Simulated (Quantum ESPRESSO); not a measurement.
Field gradients of K2LiAlH6 from a PBE PAW density (pw.x of a modified build of Quantum ESPRESSO, JTH datasets) with the all-electron reconstruction of Petrilli and co-workers. The input of pw.x:

```
&CONTROL
  calculation = 'scf'
  prefix = 'x'
  pseudo_dir = './pseudo'
  outdir = './out'
  tprnfor = .true.
/
&SYSTEM
  ibrav = 0
  nat = 20
  ntyp = 4
  ecutwfc = 60
  ecutrho = 240
  occupations = 'fixed'
  nbnd = 34
/
&ELECTRONS
  conv_thr = 1e-11
/
ATOMIC_SPECIES
K 39.098 K.GGA_PBE-JTH.UPF
Li 6.940 Li.GGA_PBE-JTH.UPF
Al 26.982 Al.GGA_PBE-JTH.UPF
H 1.008 H.GGA_PBE-JTH.UPF
CELL_PARAMETERS angstrom
    2.774199924145     1.601685072991     9.014533000000
   -2.774199924145     1.601685072991     9.014533000000
   -0.000000000000    -3.203370145982     9.014533000000
ATOMIC_POSITIONS crystal
K      0.127097000000     0.127097000000     0.127097000000
K      0.872903000000     0.872903000000     0.872903000000
K      0.286517000000     0.286517000000     0.286517000000
K      0.713483000000     0.713483000000     0.713483000000
Li     0.407870000000     0.407870000000     0.407870000000
Li     0.592130000000     0.592130000000     0.592130000000
Al    -0.000000000000    -0.000000000000    -0.000000000000
Al     0.500000000000     0.500000000000     0.500000000000
H      0.188405000000     0.188405000000     0.735020000000
H      0.811595000000     0.811595000000     0.264980000000
H      0.735020000000     0.188405000000     0.188405000000
H      0.264980000000     0.811595000000     0.811595000000
H      0.188405000000     0.735020000000     0.188405000000
H      0.811595000000     0.264980000000     0.811595000000
H      0.395045000000     0.395045000000     0.827870000000
H      0.604955000000     0.604955000000     0.172130000000
H      0.827870000000     0.395045000000     0.395045000000
H      0.172130000000     0.604955000000     0.604955000000
H      0.395045000000     0.827870000000     0.395045000000
H      0.604955000000     0.172130000000     0.604955000000
K_POINTS automatic
5 5 5 0 0 0
```
The geometry is a computed Materials Project entry, not a measured one. It is K2LiAlH6 in R-3m; whether this form has been observed was not checked. Stability against distortions was not tested.

Vzz is the sum of three terms, each taken along its main axis: the smooth valence density, the ions (nucleus and frozen core) with the augmentation charges of all other spheres, and the all-electron minus smooth density in the atom's own sphere. The split hangs on the datasets.  Cores are frozen. Against all-electron runs on small test molecules, this scheme's |Vzz| missed by +10 % on K, −7 % on Al, −3 to +1 % on H.

```tsv
site	smooth valence density	ions and other spheres	own sphere	Vzz (a.u.)
K2 (atoms 3, 4)	0.011	-0.007	(withheld)	(withheld)
Al2 (atom 8)	-0.011	0.001	(withheld)	(withheld)
H1 (atoms 9, 10, 11, 12, 13, 14)	-0.017	0.083	(withheld)	(withheld)
H2 (atoms 15, 16, 17, 18, 19, 20)	-0.038	0.092	(withheld)	(withheld)
```

Task: What belongs in the gaps?

Result: 
- K2 (atoms 3, 4), own sphere: 0.051
- K2 (atoms 3, 4), Vzz (a.u.): 0.055
- Al2 (atom 8), own sphere: -0.065
- Al2 (atom 8), Vzz (a.u.): -0.076
- H1 (atoms 9, 10, 11, 12, 13, 14), own sphere: 0.000
- H1 (atoms 9, 10, 11, 12, 13, 14), Vzz (a.u.): 0.066
- H2 (atoms 15, 16, 17, 18, 19, 20), own sphere: 0.000
- H2 (atoms 15, 16, 17, 18, 19, 20), Vzz (a.u.): 0.053
